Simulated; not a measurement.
Given:

Mn:
```cif
data_Mn4
_chemical_formula_sum 'Mn4'
_space_group_name_H-M_alt 'Fm-3m'
_space_group_IT_number 225
_space_group_name_Hall '-F 4 2 3'
_cell_length_a 3.42896
_cell_length_b 3.42896
_cell_length_c 3.42896
_cell_angle_alpha 90.000
_cell_angle_beta 90.000
_cell_angle_gamma 90.000
loop_
_atom_site_label
_atom_site_type_symbol
_atom_site_symmetry_multiplicity
_atom_site_Wyckoff_symbol
_atom_site_fract_x
_atom_site_fract_y
_atom_site_fract_z
_atom_site_occupancy
Mn1 Mn 4 a 0.00000 0.00000 0.00000 1
```
(The calculation used a cell of 1 atom; values per cell refer to that cell.)

This is the LDA-relaxed structure.

### Question
All from plane-wave PAW LDA, unless another level is named. Estimate the Hill bulk and shear moduli.

### Answer
331 and 145 GPa.

### Question
Predict the elastic constants (relaxed ions, GPa).

### Answer
C11 = 453, C12 = 270, C44 = 197.

This is a known high-temperature phase of the composition, computed here at zero pressure and temperature. The LDA relaxation kept the symmetry of its start; whether a distortion lowers the energy is not shown. The workflow began spin-polarised and lost its moments. As this level gives no gap, shear constants depend on the k-mesh and smearing (Fermi–Dirac, 0.1 eV here). On the denser mesh and wider smearing of the elastic run this cell carries a stress of 0.4 GPa.

Potentials: the later of the program's two PAW sets.
